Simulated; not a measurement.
# Rb₂MoCl₆: settings compared

The command:

```bash
dft run input.yaml --threads 1 --pin off --max-ram 2560MiB --backend cpu --events-out ev --progress --plain --runs-dir out
```

Input:

```yaml
crystal:
  lattice:
    - [0.0, 5.032797, 5.032797]
    - [5.032797, 0.0, 5.032797]
    - [5.032797, 5.032797, 0.0]
  atoms:
    - { symbol: Rb, position: [0.25, 0.25, 0.25] }
    - { symbol: Rb, position: [0.75, 0.75, 0.75] }
    - { symbol: Mo, position: [0.0, 0.0, 0.0] }
    - { symbol: Cl, position: [0.2306, 0.7694, 0.2306] }
    - { symbol: Cl, position: [0.2306, 0.7694, 0.7694] }
    - { symbol: Cl, position: [0.7694, 0.2306, 0.7694] }
    - { symbol: Cl, position: [0.7694, 0.2306, 0.2306] }
    - { symbol: Cl, position: [0.2306, 0.2306, 0.7694] }
    - { symbol: Cl, position: [0.7694, 0.7694, 0.2306] }
  symmetry: { tolerance: 0.0003 }
kpoints:
  mp_grid: { grid: [3, 3, 3], shift: [0, 0, 0] }
magnetization:
  spin_polarized: false
scf:
  occupations: { method: fermi_dirac }
hamiltonian:
  pseudopotentials: { kind: paw }
  xc: r2scan
basis:
  ecutwfc: 500
output:
  forces: true
  stress: true
  eigenvalues: true
  write_density: true
  write_potential: true
  elf: true
  volumetric_format: npy
```

Origin of the cell: a known structure type with other elements, at an estimated volume, so it need not be a known compound.

The smearing width isn't typed, so it takes its default of 0.1 eV.

Output of this run (shortened):

```
SCF iter   1: F=—  HF=-18039.320073 eV  Δρ=6.03e-3  dr2=1.56e-1  dr2_τ=6.81e-2  defer=1
SCF iter   2: F=—  HF=-18039.365106 eV  Δρ=3.66e-3  dr2=8.27e-2  dr2_τ=9.71e-4  defer=6
SCF iter   3: F=—  HF=-18039.360008 eV  Δρ=2.85e-3  dr2=4.85e-2  dr2_τ=3.75e-4  defer=6
SCF iter   4: F=—  HF=-18039.353287 eV  Δρ=1.36e-3  dr2=8.08e-3  dr2_τ=1.58e-4  defer=6
SCF iter   5: F=—  HF=-18039.352172 eV  Δρ=4.77e-4  dr2=8.69e-4  dr2_τ=5.44e-5  defer=6
SCF iter   6: F=—  HF=-18039.352063 eV  Δρ=8.42e-5  dr2=1.70e-5  dr2_τ=1.14e-6  defer=6
SCF iter   7: F=—  HF=-18039.351941 eV  Δρ=1.32e-5  dr2=5.62e-7  dr2_τ=4.95e-8  defer=6
SCF iter   8: F=-18039.351942 eV  HF=-18039.351942 eV  Δρ=1.38e-6  dr2=3.91e-9  dr2_τ=1.52e-9
SCF 1 converged in 8 iterations: F = -18039.351942 eV  dr2 = 3.91e-9
SCF converged after 8 iterations
Free energy (F): -18039.351942 eV
Harris-Foulkes:  -18039.351942 eV  (|F-HF|=1.58e-9)
Internal energy: -18039.039872 eV  (E = F + TS)
E sigma→0 (E₀):  -18039.195907 eV
Entropy (-TS):   -0.312070 eV (-34.674 meV/atom)
Fermi energy:    4.604746 eV
--- Per-component energies (eV) ---
  E_band       = -604.825788
  E_kinetic    = 1793.803825
  E_local      = -4866.344748  (includes V_loc(G=0)·N_el)
  E_nonlocal   = 656.548932
  E_hartree    = 1646.146440
  E_xc         = -1053.120291
  E_vxc        = -1366.753134  (∫ρ·V_xc dr)
  E_paw        = -12485.409532  (= ΣΔE_a)
  E_vpaw       = -190.295032  (= ΣTr[D̂ρ^β])
  E_aug_tail   = 0.000226  (compensation charges beyond the density's cutoff)
  E_vtau       = 75.923737  (kinetic-family band-sum trace: ∫τ·v_τ [+ j·A + Jᵃ·Aᵃ] dr)
  E_ewald      = -3729.331225
  E_core_change = -1.333499  (= ΣΔE_core)
  E_smearing   = -0.312070  (= −TS)
  Σ components = -18039.351942   (vs F -18039.351942, Δ=0.00e0)
--- Forces (eV/Å), atoms counted from 1 ---
  atom   1  Rb     0.000000     0.000000     0.000000
[… 3 lines left out …]
  atom   5  Cl    -0.981800     0.000000    -0.000000
  atom   6  Cl    -0.000000    -0.981800     0.000000
  atom   7  Cl     0.981800    -0.000000    -0.000000
  atom   8  Cl    -0.000000     0.000000     0.981800
  atom   9  Cl     0.000000     0.000000    -0.981800
  max |Σ_I F_I| component: 5.55e-16 eV/Å
--- Stress (GPa, compression-positive) ---
        2.310716       0.000000      -0.000000
        0.000000       2.310716       0.000000
       -0.000000       0.000000       2.310716
  P = ⅓ Tr σ = 2.3107 GPa (23.107 kbar)
```

The same input was run again with these changes:

1. `crystal.symmetry` { tolerance: 0.0003 } → { detect: false }; `basis.ecutwfc` 500 → "51.4 Ry"; `scf.occupations.method` fermi_dirac → methfessel_paxton; `scf.occupations.width` default → 0.1
2. `scf.convergence.dr2_threshold` default → 1.0e-09
3. `scf.eigensolver.kind` default → davidson; `basis.precision` default → f64
4. `basis.ecutwfc` 500 → "58.8 Ry"

| run | end | SCF iterations | P (GPa) | max force component (eV/Å) | moment (μB) | ΔE(σ→0) (meV/atom) |
| --- | --- | --- | --- | --- | --- | --- |
| base | converged | 8 | 2.31 | 0.982 | – | 0 |
| 1 | converged | 11 | 2.11 | 0.968 | – | 3.62 |
| 2 | converged | 9 | 2.31 | 0.982 | – | 0.00 |
| 3 | converged | 8 | 2.31 | 0.982 | – | 0.00 |
| 4 | converged | 8 | 2.31 | 0.982 | – | -1.28 |

Energies are compared only where functional, datasets, charge and starting cell are the same.

Caveats of the base run: no moments, though an odd count or open d shells may carry them; the k mesh is coarse if the cell is a metal.

Time of the base run: 17 s on 1 thread of Arm Neoverse V1 (shared host), peak memory 1.1 GiB, from the program's own first density.
